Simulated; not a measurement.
V (bcc (W type), Im-3m) at seven volumes, plane-wave PAW PBE, scaled uniformly. One row is withheld.

```
V (Å³/atom)  P (GPa)
-----------  -------
12.240         20.55
12.644         12.67
13.048          5.87
13.451          0.00
13.855             ?
14.258         -9.47
14.662        -13.26
```

Problem. Fit the shown pressures and predict the withheld one.

Solution. P = (3/2)B₀(x^(7/2) − x^(5/2))[1 + (3/4)(B′ − 4)(x − 1)] with x = (V₀/V)^(2/3). Least squares on the six rows gives V₀ = 13.451 Å³/atom, B₀ = 182 GPa, B′ = 3.84. At V = 13.855, x = 0.9805 and P = -5.09 GPa. The run itself gave -5.08 GPa.

The PBE relaxation kept the symmetry of its start. The workflow began spin-polarised and lost its moments. The volume moved by 27 % from the start of the relaxation.

Potentials: the later of the program's two PAW sets.
